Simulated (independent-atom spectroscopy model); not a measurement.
# X-ray fluorescence of NaLaSiO₄

Material: NaLaSiO₄, density 4.463 g/cm³ (from a DFT-relaxed cell). Simulated primary fluorescence of a thick homogeneous sample (Sherman equation, xraylib cascade cross sections); no secondary enhancement or detector response. Only a fixed set of main lines is modelled (Kα, Kβ; from Sc Lℓ, Lη, Lα, Lβ1-4,6,15, Lγ1-3; from Gd Mα and Mβ, which are rough), and Siegbahn partners within 80 eV are merged at their weighted mean. Lines under 1 keV or 0.3 % are left out.

Conditions: 22.163 keV photons, incidence 30°, take-off 60° from the surface.

```tsv
energy (keV)	assignment	relative intensity	depth (μm)
1.740	Si Kα1,2	0.37	0.82
4.121	La Lℓ	2.9	5.7
4.529	La Lη	1.5	7.2
4.649	La Lα1,2	100.0	7.6
5.042	La Lβ1	72.2	9.2
5.062	La Lβ4	18.7	9.3
5.143	La Lβ3	29.7	9.7
5.212	La Lβ6	1.2	10
5.384	La Lβ2,15	23.0	11
5.792	La Lγ1	7.6	5.8
6.069	La Lγ2,3	5.9	5.0
```

The depth is the 1/e sampling depth of each line in this geometry.

No peak is listed for Na, O: its lines are not excited, lie outside the range or fall under the cut.
